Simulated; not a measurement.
Input file for the program:

Input:
```yaml
crystal:
  lattice:
    - [1.4045944328, 0.8109429739, 5.9133160662]
    - [-1.4045944328, 0.8109429739, 5.9133160662]
    - [0.0, -1.6218859477, 5.9133160662]
  atoms:
    - { symbol: Pt, position: [0.0, 0.0, 0.0] }
    - { symbol: Co, position: [0.5, 0.5, 0.5] }
    - { symbol: O, position: [0.1122195155, 0.1122195155, 0.1122195155] }
    - { symbol: O, position: [0.8877804845, 0.8877804845, 0.8877804845] }
kpoints:
  mp_grid: { grid: [17, 17, 17] }
basis: { xc_grid: 2 }
hamiltonian:
  xc: pbesol
  pseudopotentials: { kind: paw }
scf:
  occupations: { method: gaussian, width: 0.05 }
relax:
  f_tol: 0.002
  max_steps: 60
  cell: { stress_tol: 0.03 }
output: { eigenvalues: true }
```

Output (shortened):

```
basis.fft_grid_basis auto: the FFT boxes are laid along the combinations [[1, 0, -1], [0, 1, -1], [0, 0, 1]] of the cell's own vectors, 2.809, 2.809 and 6.132 …
Pseudopotential: Pt, paw, valence charge 18
Pseudopotential: Co, paw, valence charge 17
Pseudopotential: O, paw, valence charge 6
Functional definition: PBEsol
Crystal: 4 atoms, lattice volume = 40.413 Å³
Basis set: ecut = 420 eV, 793 PW (Γ), FFT grids on a1−a3, a2−a3, a3, exchange–correlation on 40×40×90 points (8 copies of the dense FFT grid, shifted against one another)
Bands: 29, of which v1, the nominal top of the filled ones, is band 24 counted from 1 (23 counted from 0)
Symmetry: 12 space group operations
Space group: R-3m (ITA 166), of the structure as read, at distance tolerance 3.4e-5 Å
k-points: 489 of 4913
the last iteration of the SCF fills more bands at one k-point than at another …
SCF 1 converged in 6 iterations: F = -18597.008599 eV  dr2 = 1.81e-8
relax step   1: F+E_penalty+E_count = -18597.00859934 eV  Δ(F+E_penalty+E_count) = +0.000e0 eV  max|allowed force component| = 1.137e-2 eV/Å  Δτ_max = 0.0000 Å  P = -0.560 GPa  Ω = 40.413 Å³  (6 SCF iters, dr2 threshold 1.00e-7 eV, accepted)
Crystal: 4 atoms, lattice volume = 40.362 Å³
the last iteration of the SCF fills more bands at one k-point than at another …
SCF 2 converged in 6 iterations: F = -18597.009038 eV  dr2 = 8.73e-11
relax step   2: F+E_penalty+E_count = -18597.00903773 eV  Δ(F+E_penalty+E_count) = -4.384e-4 eV  max|allowed force component| = 4.981e-3 eV/Å  Δτ_max = 0.0002 Å  P = -0.154 GPa  Ω = 40.362 Å³  energy of the carried Pulay correction = +2.436e-4 eV  (6 SCF …
Crystal: 4 atoms, lattice volume = 40.346 Å³
the last iteration of the SCF fills more bands at one k-point than at another …
SCF 3 converged in 6 iterations: F = -18597.009135 eV  dr2 = 4.88e-12
relax step   3: F+E_penalty+E_count = -18597.00913473 eV  Δ(F+E_penalty+E_count) = -9.700e-5 eV  max|allowed force component| = 4.275e-3 eV/Å  Δτ_max = 0.0002 Å  P = -0.009 GPa  Ω = 40.346 Å³  energy of the carried Pulay correction = +3.224e-4 eV  (6 SCF …
Crystal: 4 atoms, lattice volume = 40.345 Å³
the last iteration of the SCF fills more bands at one k-point than at another …
SCF 4 converged in 6 iterations: F = -18597.009139 eV  dr2 = 3.22e-13
relax step   4: F+E_penalty+E_count = -18597.00913934 eV  Δ(F+E_penalty+E_count) = -4.609e-6 eV  max|allowed force component| = 1.129e-3 eV/Å  Δτ_max = 0.0001 Å  P =  0.000 GPa  Ω = 40.345 Å³  energy of the carried Pulay correction = +3.264e-4 eV  (6 SCF …
Crystal: 4 atoms, lattice volume = 40.345 Å³
the last iteration of the SCF fills more bands at one k-point than at another …
SCF 5 converged in 9 iterations: F = -18597.008830 eV  dr2 = 2.13e-18
relax step   5: F+E_penalty+E_count = -18597.00883014 eV  Δ(F+E_penalty+E_count) = +3.092e-4 eV  max|allowed force component| = 1.064e-3 eV/Å  Δτ_max = 0.0000 Å  P = -0.013 GPa  Ω = 40.345 Å³  stress off target by 5.18e-2 GPa  SCF on the basis re-selected at …
Crystal: 4 atoms, lattice volume = 40.344 Å³
the last iteration of the SCF fills more bands at one k-point than at another …
SCF 6 converged in 6 iterations: F = -18597.008832 eV  dr2 = 1.93e-13
relax step   6: F+E_penalty+E_count = -18597.00883162 eV  Δ(F+E_penalty+E_count) = -1.478e-6 eV  max|allowed force component| = 1.007e-6 eV/Å  Δτ_max = 0.0001 Å  P = +0.000 GPa  Ω = 40.344 Å³  energy of the carried Pulay correction = +5.870e-7 eV  (6 SCF …
Crystal: 4 atoms, lattice volume = 40.344 Å³
the last iteration of the SCF fills more bands at one k-point than at another …
SCF 7 converged in 8 iterations: F = -18597.008833 eV  dr2 = 1.13e-15
relax step   7: F+E_penalty+E_count = -18597.00883300 eV  Δ(F+E_penalty+E_count) = -1.383e-6 eV  max|allowed force component| = 4.120e-6 eV/Å  Δτ_max = 0.0000 Å  P = +0.000 GPa  Ω = 40.344 Å³  stress off target by 1.21e-3 GPa  SCF on the basis re-selected at …
SCF converged after 8 iterations
Stability not checked: this state was not tested for a lower state beside it, because too few of the mixer's solves of this state at the end of the SCF gave a …
Free energy (F): -18597.008833 eV
Harris-Foulkes:  -18597.008833 eV  (|F-HF|=3.64e-12)
Internal energy: -18597.008323 eV  (E = F + TS)
E sigma→0 (E₀):  -18597.008578 eV
Entropy (-TS):   -0.000510 eV (-0.127 meV/atom)
Fermi energy:    16.900851 eV
--- Per-component energies (eV) ---
  E_band       = -463.597564
  E_kinetic    = 1438.582171
  E_local      = -5638.061290  (includes V_loc(G=0)·N_el)
  E_nonlocal   = 757.434506
  E_hartree    = 2257.706080
  E_xc         = -562.095684
  E_vxc        = -691.819721  (∫ρ·V_xc dr)
  E_paw        = -11101.618524  (= ΣΔE_a)
  E_vpaw       = -845.150290  (= ΣTr[D̂ρ^β])
  E_aug_tail   = 0.004900  (compensation charges beyond the density's cutoff)
  E_ewald      = -5749.506460
  E_core_change = 0.545976  (= ΣΔE_core)
  E_smearing   = -0.000510  (= −TS)
  E_closure    =  0.000000  (closes the sum)
  Σ components = -18597.008833   (vs F -18597.008833, Δ=0.00e0)
--- Forces (eV/Å), atoms counted from 1 ---
  atom   1  Pt     0.00000000     0.00000000     0.00000000
  atom   2  Co     0.00000000     0.00000000     0.00000000
  atom   3  O      0.00000000     0.00000000     0.00000412
  atom   4  O      0.00000000     0.00000000    -0.00000412
  max |Σ_I F_I| component: 0.0 eV/Å
--- Stress (GPa, compression-positive) ---
        0.001107       0.000000       0.000000
        0.000000       0.001107       0.000000
        0.000000       0.000000      -0.001208
  P = ⅓ Tr σ = 0.0003 GPa (0.003 kbar)
--- Band table (eV; the first three rows and the last of 489) ---
  k-point 0: bands = ["-81.9670", "-78.5743", "-41.9962", "-41.9962", "-41.9718", "-36.5457", "-35.7994", "-35.7994", "-4.9585", "-2.9214", "6.8715", "9.5657", "10.0933", "10.0933", "12.1116", "13.4177", "13.4177", "13.5652", "13.5652", "14.8979", "14.8979", …
  k-point 1: bands = ["-81.9664", "-78.5740", "-41.9991", "-41.9969", "-41.9713", "-36.5445", "-35.8099", "-35.8020", "-4.9155", "-2.9178", "6.9258", "9.6670", "9.9613", "10.1134", "12.2288", "13.1670", "13.2770", "13.5262", "13.6702", "14.8667", "14.9225", …
  k-point 2: bands = ["-81.9647", "-78.5732", "-42.0074", "-41.9988", "-41.9700", "-36.5409", "-35.8400", "-35.8095", "-4.7900", "-2.9083", "7.0804", "9.6579", "9.9521", "10.1708", "12.4294", "12.6402", "12.9808", "13.3931", "13.9315", "14.6246", "14.9328", …
  k-point 488: bands = ["-81.9664", "-78.5740", "-41.9991", "-41.9969", "-41.9713", "-36.5446", "-35.8099", "-35.8020", "-4.6567", "-3.3330", "8.5943", "9.2208", "9.9430", "10.2562", "10.5006", "12.4868", "12.6418", "13.5121", "13.6611", "14.9802", "15.0128", …
--- Relaxed structure (5 steps of the walk, 5 accepted, 2 SCFs on fresh bases) ---
  F+E_penalty+E_count = -18597.00883300 eV   max|allowed force component| = 4.120e-6 eV/Å   (the final SCF, on the basis selected at the relaxed cell)
  cell:  # Å, volume = 40.3444 Å³
    - [1.4045294566733257, 0.8109054599117427, 5.903783457568312]
    - [-1.4045294566733257, 0.8109054599117427, 5.903783457568312]
    - [0.0, -1.621810919773566, 5.903783457575168]
  atoms:
    - { symbol: Pt, position: [0.0, 0.0, 0.0] }
    - { symbol: Co, position: [0.5, 0.5, 0.5000000000000001] }
    - { symbol: O, position: [0.11223251219213816, 0.11223251219213816, 0.11223251219213817] }
    - { symbol: O, position: [0.8877674878078617, 0.8877674878078617, 0.8877674878078617] }
```

Cost: around 2.9 core-minutes (rough) on shared cores.

The cell was relaxed with PBEsol under the symmetry of its start. No spin polarisation was allowed. No Hubbard U is applied. Scalar-relativistic: spin–orbit coupling is off unless named, which matters more the heavier the elements.

Potentials: the later of the program's two PAW sets.

The program is a plane-wave DFT code.
